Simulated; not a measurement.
AlNi:
```cif
data_Al8Ni8
_chemical_formula_sum 'Ni8 Al8'
_space_group_name_H-M_alt 'Fd-3m :1'
_space_group_IT_number 227
_space_group_name_Hall 'F 4d 2 3 -1d'
_cell_length_a 5.78052
_cell_length_b 5.78052
_cell_length_c 5.78052
_cell_angle_alpha 90.000
_cell_angle_beta 90.000
_cell_angle_gamma 90.000
loop_
_atom_site_label
_atom_site_type_symbol
_atom_site_symmetry_multiplicity
_atom_site_Wyckoff_symbol
_atom_site_fract_x
_atom_site_fract_y
_atom_site_fract_z
_atom_site_occupancy
Ni1 Ni 8 b 0.50000 0.50000 0.50000 1
Al1 Al 8 a 0.00000 0.00000 0.00000 1
```
(The calculation used a cell of 4 atoms; values per cell refer to that cell.)

This is the PBEsol-relaxed structure.

All from DFT-PBEsol with PAW potentials, unless another level is named. Predict the bulk modulus (Birch–Murnaghan fit).

160 GPa.

What about the highest zone-centre frequency?

395 cm^-1.

What about the elastic constants (relaxed ions, GPa)?

C11 = 131, C12 = 174, C44 = 112.

The start of the workflow was typed in or built on a structure type; neither database checked (COD, Materials Project) lists it. It is not the phase usual at ambient conditions (space group No. 221). The cell was relaxed with PBEsol under the symmetry of its start. At this level the phase is mechanically unstable. The workflow began spin-polarised and lost its moments. As this level gives no gap, shear constants depend on the k-mesh and smearing (Fermi–Dirac, 0.1 eV here). As this level gives no gap, phonon frequencies hold no LO–TO term and depend on the k-mesh and smearing (Fermi–Dirac, 0.1 eV here).

Potentials: the earlier of the program's two PAW sets. The files were generated under PBE; for other functionals the program regenerates the frozen cores, and for LDA and PBEsol the local potential too.
